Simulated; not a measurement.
# Screening candidate structures of K2In2Ag3

Computed with DFT PBE, scalar-relativistic, plane waves, PAW. The screen uses 420 eV, coarse Γ-centred meshes (up to 0.6 Å⁻¹ on the start cell), Gaussian smearing of 0.2 eV, tolerances of 0.08 eV/Å and 0.8 GPa and 16 steps at most, with the symmetry of each start kept. No spin polarisation. Energies are free energies per atom, good to about 0.1 eV/atom between metallic cells, end volumes are rough, and groups of ends are read at 0.1 Å.

The candidates are structure types from databases with the species swapped and random cells on Wyckoff sites, with guessed sizes.

```tsv
#	made from	sites	V start (Å³/atom)
1	random sites (P6mm)	K 1a, 1a; In 2b; Ag 3c	30.3
2	random sites (P6/mmm)	K 2c; In 2e; Ag 3g	31.4
3	random sites (Immm)	K 4j; In 4h; Ag 4f, 2a	29.4
4	Gd2B3C2 cell (Cmmm)	K 4i; In 4j; Ag 4j, 2c	22.2
5	Co3Sn2S2 cell (R-3m)	K 3b, 3a; In 6c; Ag 9d	21.4
6	Sn2Rh3S2 cell (R-3m)	K 6c; In 3a, 3b; Ag 9d	22.8
7	random sites (R-3m)	K 6c; In 6c; Ag 6c, 3b	27.3
8	random sites (P-3m1)	K 1b, 1a; In 2d; Ag 3f	27.2
9	random sites (P6/mmm)	K 1b, 1a; In 2d; Ag 3g	28.1
10	random sites (P6mm)	K 2b; In 2b; Ag 2b, 1a	28.9
11	random sites (P6/mmm)	K 1a, 1b; In 2d; Ag 3f	30.4
12	random sites (P-62m)	K 2c; In 2d; Ag 3f	27.3
13	random sites (P4mm)	K 1a, 1b; In 1b, 1b; Ag 1a, 2c	26.2
14	random sites (P6/mmm)	K 2c; In 1b, 1a; Ag 3g	25.4
15	random sites (P-62m)	K 2c; In 2d; Ag 3g	32.1
16	Tl2Pd3Se2 cell (R-3m)	K 3a, 3b; In 6c; Ag 9e	23.8
17	random sites (Fmmm)	K 8c; In 8i; Ag 8i, 4b	30.2
18	random sites (Immm)	K 4j; In 4g; Ag 4e, 2c	30.1
19	random sites (P4/mmm)	K 2e; In 2h; Ag 2g, 1b	29.9
20	random sites (Immm)	K 4h; In 4j; Ag 4e, 2b	28.9
21	random sites (P4/mmm)	K 2f; In 2h; Ag 1b, 1c, 1a	30.4
22	random sites (P6mm)	K 2b; In 2b; Ag 3c	27.8
23	random sites (P3m1)	K 1b, 1a; In 1c, 1c; Ag 3d	32.6
24	random sites (I4/mmm)	K 4d; In 4e; Ag 2a, 4e	27.2
25	random sites (P6/mmm)	K 2d; In 2c; Ag 3f	27.8
```

Task: Rank the ends, and say which starts fall together.

Result: The lowest end has space group P6/mmm (No. 191) and 26.4 Å³/atom; only candidate 2 reaches it. The lowest start before relaxing, candidate 2, is that one. 3 other ends lie within 0.1 eV/atom of it, so the top isn't resolved yet.

```
 #  E start (eV/atom)  E end (eV/atom)  end group  V end (Å³/atom)       finished  same end as
 2               0.11             0.00     P6/mmm             26.4            yes            -
23               5.31             0.00      P-6m2             36.7            yes            -
 1               0.25             0.05       P6mm             29.8            yes            -
14               0.21             0.09     P6/mmm             26.8            yes            -
 5               0.77             0.11       R-3m             29.4            yes            -
 4               5.89             0.11       Cmmm             34.2            yes            -
16               0.39             0.12       R-3m             29.4            yes            5
 7               2.09             0.13       R-3m             30.9            yes            -
 6               0.70             0.13       R-3m             26.8            yes            -
 3               1.03             0.16       Immm             37.9            yes            -
18               0.91             0.16       Immm             38.0            yes            3
13               2.18             0.23       P4mm             33.7  stopped early            -
 8               0.59             0.23      P-3m1             27.5            yes            -
11               0.43             0.25     P6/mmm             28.1            yes            -
22               5.70             0.27       P6mm             36.0            yes            -
15               1.12             0.28      P-62m             40.8            yes            -
17               2.31             0.33       Fmmm             32.2  stopped early            -
20               2.25             0.36       Immm             45.6            yes            -
10               0.97             0.37       P6mm             31.7            yes            -
24               1.33             0.39     I4/mmm             40.2            yes            -
25               4.81             0.45     P6/mmm             71.1            yes            -
19               1.16             0.47     P4/mmm             38.8            yes            -
21               1.08             0.57     P4/mmm             44.4            yes            -
 9               5.65             0.66     P6/mmm             70.5            yes            -
12               1.76             0.73      P-62m             49.9            yes            -
```

Energies count from the lowest end; groups are read at 0.1 Å. Cells stopped early, at the step cap or the time limit, are upper bounds. Ends are matched loosely, so a merged end can be a slightly distorted copy, and ends listed apart can be strained forms of one structure.

The runs shown took about 52 CPU minutes on Arm Neoverse V1, a shared host. Some candidate types were left out of the draw beforehand, so a known form may be missing.
